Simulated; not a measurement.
# CmCd₂ (space group P6/mmm, from a cell of SmCd2)

The computed numbers are results of PBE+U (U_eff = 4 eV on Cm 5f), scalar-relativistic (collinear spin) in a plane-wave PAW code at 420 eV, Γ-centred 6×6×8 mesh, 0.05 eV Gaussian smearing. The datasets are the program's generated set soft_2.

```cif
data_structure
_symmetry_space_group_name_H-M 'P 1'
_symmetry_Int_Tables_number 1
_cell_length_a 5.0749
_cell_length_b 5.0749
_cell_length_c 3.4517
_cell_angle_alpha 90.000
_cell_angle_beta 90.000
_cell_angle_gamma 120.000
_cell_volume 76.99
loop_
_atom_site_label
_atom_site_type_symbol
_atom_site_fract_x
_atom_site_fract_y
_atom_site_fract_z
_atom_site_occupancy
Cm1 Cm 0.00000 0.00000 0.00000 1
Cd1 Cd 0.33333 0.66667 0.50000 1
Cd2 Cd 0.66667 0.33333 0.50000 1
```

The cell came from substitution into a structure type; no database entry of this phase was matched, which doesn't show that none exists.

Magnetic state: ferromagnetic, site spin moments Cm 7.21 μB.

The cell is relaxed to zero pressure at this level.

Path: Γ–M–K–Γ–A–L–H–A | L–M | H–K, with Γ = (0.000, 0.000, 0.000), M = (0.500, 0.000, 0.000), K = (0.333, 0.333, 0.000), A = (0.000, 0.000, 0.500), L = (0.500, 0.000, 0.500), H = (0.333, 0.333, 0.500) in reciprocal vectors of the calculation's cell.

Question: Is it a metal or an insulator, and if it has a gap, where are the band edges on this path?

Answer: A metal: bands cross the Fermi level.

Levels between -3 and 5 eV from the Fermi level at the path's named points:
| point | spin | below E_F (eV) | above E_F (eV) |
| --- | --- | --- | --- |
| Γ | up | -1.37 -1.37 -1.22 | 0.96 3.73 3.73 3.80 3.80 |
| Γ | down | -0.86 -0.86 | 0.40 0.41 1.86 1.86 2.12 2.19 2.19 2.23 2.75 4.39 4.39 |
| M | up | -1.70 -0.33 | 0.88 1.49 2.81 3.82 |
| M | down | -0.60 -0.21 | 1.90 1.93 2.06 2.12 2.13 2.19 2.23 2.35 2.57 3.88 |
| K | up | -0.07 | 1.57 1.57 3.24 3.24 |
| K | down |  | 1.29 1.83 1.83 2.08 2.15 2.15 2.18 2.35 2.57 2.57 4.45 4.45 |
| A | up | -0.13 -0.13 | 1.72 1.72 3.01 3.01 3.58 4.14 |
| A | down |  | 0.86 0.86 1.39 1.39 1.75 2.00 2.15 2.33 2.33 2.76 2.76 3.73 3.73 4.12 4.14 |
| L | up | -1.63 -1.54 -1.24 -0.59 | 1.94 2.61 4.08 4.34 |
| L | down | -1.56 -0.97 -0.72 -0.39 | 1.93 1.98 2.07 2.11 2.15 2.32 2.40 3.02 3.95 4.81 |
| H | up | -0.77 -0.77 | 0.16 1.36 3.52 3.52 3.84 3.84 |
| H | down | -0.38 -0.38 | 0.52 1.91 1.91 1.96 2.01 2.14 2.36 2.36 2.38 4.52 4.52 |

No spin–orbit coupling, a notable omission for heavy elements. The run wasn't fully tested for a lower electronic state. Site moments are of spin, integrated over atomic spheres. The moments were started parallel, and the real magnetic order may be another.

Run time: the run behind this (3 atoms in its input, 2 SCF iterations) took 79 s of wall time on 2 threads (processor not recorded). Command: `dft run input.yaml --threads 2 --pin off --max-ram 2662MiB --backend cpu --events-out ev --progress --plain --runs-dir out`. The program was a development build.
